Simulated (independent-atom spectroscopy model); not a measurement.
**X-ray fluorescence of SrAl₂B₂O₇**

Material: SrAl₂B₂O₇, density 2.75 g/cm³ (from a cell in the Crystallography Open Database). Simulated primary fluorescence of a thick homogeneous sample (Sherman equation, xraylib cascade cross sections); no secondary enhancement or detector response. Only a fixed set of main lines is modelled (Kα, Kβ; from Sc Lℓ, Lη, Lα, Lβ1-4,6,15, Lγ1-3; from Gd Mα and Mβ, which are rough), and Siegbahn partners within 80 eV are merged at their weighted mean. Lines under 1 keV or 0.3 % are left out.

Conditions: 30 keV photons, incidence 60°, take-off 40° from the surface.

```
energy (keV)  assignment  relative intensity  depth (μm)
      14.142    Sr Kα1,2               100.0         150
      15.832    Sr Kβ1,3                19.2         180
      16.085      Sr Kβ2                 2.5         180
```

The depth is the 1/e sampling depth of each line in this geometry.

No peak is listed for Al, B, O: its lines are not excited, lie outside the range or fall under the cut.
